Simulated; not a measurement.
A generator proposed this cell of Zr3Se4.

```yaml
crystal:
  lattice:
    - [5.26361, 0.00000, 0.00000]
    - [0.00000, 5.26361, 0.00000]
    - [0.00000, 0.00000, 5.83414]
  atoms:
    - { symbol: Zr, position: [0.50000, 0.00000, 0.97165] }
    - { symbol: Zr, position: [0.00000, 0.50000, 0.97165] }
    - { symbol: Zr, position: [0.00000, 0.00000, 0.79292] }
    - { symbol: Se, position: [0.76459, 0.50000, 0.62646] }
    - { symbol: Se, position: [0.23541, 0.50000, 0.62646] }
    - { symbol: Se, position: [0.50000, 0.76459, 0.62646] }
    - { symbol: Se, position: [0.50000, 0.23541, 0.62646] }
```

All numbers below come from DFT PBE, scalar-relativistic, plane waves, PAW. Settings: cutoff 420 eV, Γ-centred mesh 4×4×4 on the computed 7-atom cell, Gaussian smearing of 0.10 eV; no spin polarisation.

The zero of energy is the elements' standard structures at the same level; no fitted shifts are applied.

Q: How far from equilibrium is it?

A: The pressure is 54.5 GPa (the mean over three directions, positive in compression), the largest force is 14.04 eV/Å, and the energy is +2.48 eV/atom against the elements. The shortest distance is 1.97 Å.

Q: Is it a good guess?

A: A poor one: relaxing gains about 2.5 eV/atom (the start's value is from the coarse mesh, so the gain is rough) in 27 ionic steps and ends at −0.06 eV/atom on the finer mesh. The symmetry goes from P4mm (No. 99) to P4/mmm (No. 123). The volume per atom grows by 33.6 %, from 23.1 to 30.9 Å³. The shortest distance goes from 1.97 Å (Se–Se) to 2.57 Å (Zr–Se). Conventional cell: a = 7.696 Å, c = 3.646 Å. Zr on a site of symmetry mmm is surrounded by 4 Se at 2.57 Å; around Zr on a site of symmetry 4/mmm lie 2 Zr at 3.65 Å; Se has 2 Zr at 2.57 Å and 2 Se at 2.89 Å.

The last run used collinear spin, a 6×6×10 mesh (in the run's order of axes) for its 7-atom cell and Gaussian smearing of 0.10 eV. The reference form of Se is held partly by dispersion forces, which this level lacks. The magnetic state reached may not be the lowest. The relaxation can't lower the symmetry of the start, and the grade says only how near the guess is to its own end. Symmetry constrained the relaxation, so the result can be a saddle point. Another cell of Zr3Se4 relaxed alike but without spin, in Amm2, lies 1.28 eV/atom lower, so this cell isn't the stable form at this level.

Wall-clock times with 7 atoms in the input, where recorded: PBE single point (2 runs), 5.7 to 17 s each; PBE cell relaxation (4 runs), 16 s to 4.5 min each. They ran on one thread of AMD EPYC 9R45 (Zen 5). Launch command: `dft run input.yaml --threads 1 --pin off --max-ram 2560MiB --backend cpu --events-out ev --progress --plain --runs-dir out`. Each time covers all that its run computed. The hosts were shared, so the times are rough. The program was a development build.
